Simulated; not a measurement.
# A decomposition energy, worked out: Li2Zn3S

All numbers below come from DFT PBE, scalar-relativistic, plane waves, PAW. All cells share a 420 eV cutoff and Γ-centred k meshes spaced at most about 0.3 Å⁻¹ (about 0.25 or finer for metals, 2π included). No spin polarisation.

Energies over the elements count from the elements' standard structures at the same level, with no fitted energy shifts.

These are static total energies at zero pressure. The reference form of S is held partly by dispersion forces, which this level lacks.

A trial structure of Li2Zn3S (reached from: LaAl2Ag3 type (P6/mmm); relaxed: space group P6/mmm (No. 191), a = 4.821 Å, c = 5.463 Å) has a formation energy of -0.137 eV/atom. At its composition the lowest mixture among the elements and 7 reference phases computed alike (others may be missing) consists of these:

```json
{"phase": "Zn (solid)", "source": "element", "ΔE_f (eV/atom)": "-0.004"}
{"phase": "Li2S (Fm-3m)", "source": "COD", "ΔE_f (eV/atom)": "-1.358"}
```

The lowest database cell of Zn (-0.004) lies slightly below the reference, hence the non-zero entry.

Q: Write the balanced decomposition and find its energy per atom, per formula unit and per mole of formula units.

A: Balancing Li, Zn and S gives Li2Zn3S → 3 Zn + Li2S. The left side holds 6 atoms, and the products take 3/6 (Zn) and 3/6 (Li2S) of them. The mixture therefore lies at 3/6 × (-0.004) + 3/6 × (-1.358) = -0.681 eV/atom. The reaction energy is -0.681 − (-0.137) = -0.544 eV/atom. Times 6 atoms that is -3.264 eV per Li2Zn3S, and times 96.485 it is -315 kJ per mole of Li2Zn3S. Decomposition is downhill, so the trial structure is unstable against this mixture.
